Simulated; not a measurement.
CaSi2:
```yaml
crystal:
  lattice:
    - [1.92453, 1.11113, 9.95493]
    - [-1.92453, 1.11113, 9.95493]
    - [0.00000, -2.22226, 9.95493]
  atoms:
    - { symbol: Ca, position: [0.92022, 0.92022, 0.92022] }
    - { symbol: Ca, position: [0.07978, 0.07978, 0.07978] }
    - { symbol: Si, position: [0.65310, 0.65310, 0.65310] }
    - { symbol: Si, position: [0.34690, 0.34690, 0.34690] }
    - { symbol: Si, position: [0.18285, 0.18285, 0.18285] }
    - { symbol: Si, position: [0.81715, 0.81715, 0.81715] }
```

Relaxed with PBEsol.

Decompose the optical modes at the zone centre into irreducible representations, and say which are infrared and Raman allowed.

Point group -3m: Γ_opt = 3A1g + 2A2u + 3Eg + 2Eu. Infrared: A2u, Eu. Raman: A1g, Eg.

Assign frequencies (DFPT, PBEsol in a plane-wave PAW code).

Eu 120, Eg 139, A2u 175, Eu 188, A1g 194, A2u 255, A1g 309, A1g 367, Eg 410, Eg 453 cm⁻¹.

Space group R-3m. The first step of the workflow began from a Materials Project structure, measured or hypothetical; the Crystallography Open Database copy checked does not list it. COD files the formula under space group No. 164, so this cell is another polymorph or a model. Its standing as an ambient phase is unchecked. The cell was relaxed with PBEsol under the symmetry of its start; of distortions, only those at the zone centre were tested. As this level gives no gap, phonon frequencies hold no LO–TO term and depend on the k-mesh and smearing (Fermi–Dirac, 0.1 eV here).

Potentials: the later of the program's two PAW sets.
